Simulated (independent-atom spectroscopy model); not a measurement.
Simulated ion backscattering from a thin film (Rutherford cross sections with L'Ecuyer screening, mean atomic weights, no energy loss or resonances); ideal resolution, and atoms about as light as the ion give no peak. Conditions: 3 MeV ⁷Li ions, scattering angle 165°.

Q: Which composition gives this spectrum?

```csv
energy (keV),relative intensity
1251,15.6
1874,35.6
2437,100.0
```

In this model the signal per atom, relative to the largest, is 0.0780 for the peak at 1251, 0.237 for the peak at 1874, 1.00 for the peak at 2437.

A. Cs₂Co₃S₆
B. CsCo₂S₂
C. Cs₂CoS₂
D. Cs₂Co₃S₄

A: D. Assignments: 1251 S, 1874 Co, 2437 Cs. Intensity over signal per atom gives S 15.6/0.0780 ≈ 200, Co 35.6/0.237 ≈ 150, Cs 100.0/1.00 ≈ 100, in the ratio 4 : 3 : 2.
